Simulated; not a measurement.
MoS$_{2}$:
```
CELL_PARAMETERS angstrom
      1.56318     0.90250     5.99107
     -1.56318     0.90250     5.99107
      0.00000    -1.80501     5.99107
ATOMIC_POSITIONS crystal
  Mo 0.99976 0.99976 0.99976
  S  0.41948 0.41948 0.41948
  S  0.24678 0.24678 0.24678
```

Tensor components refer to the Cartesian frame of this cell.

Task: Give the high-frequency dielectric tensor and the Born effective charge tensors of the independent atoms from DFPT, the unnamed program at the LDA level (PAW).

Result: 
ε∞:
```
15.7  0.00  0.00
0.00  15.7  0.00
0.00  0.00  7.75
```
Z* of atom 1 (Mo), rows: field, columns: displacement, in e:
```
-1.12   0.00   0.00
 0.00  -1.12   0.00
 0.00   0.00  -0.91
```
Z* of atom 2 (S), rows: field, columns: displacement, in e:
```
0.55  0.00  0.00
0.00  0.55  0.00
0.00  0.00  0.39
```
Z* of atom 3 (S), rows: field, columns: displacement, in e:
```
0.57  0.00  0.00
0.00  0.57  0.00
0.00  0.00  0.52
```

Space group R3m. The LDA relaxation kept the symmetry of its start. The run is not spin-polarised. A crystal of weakly bound layers computed without a dispersion correction: the cell and the soft elastic constants depend strongly on that. Spin–orbit coupling is left out wherever it is not named.

Potentials: the earlier of the program's two PAW sets. The files were generated under PBE; for other functionals the program regenerates the frozen cores, and for LDA and PBEsol the local potential too.
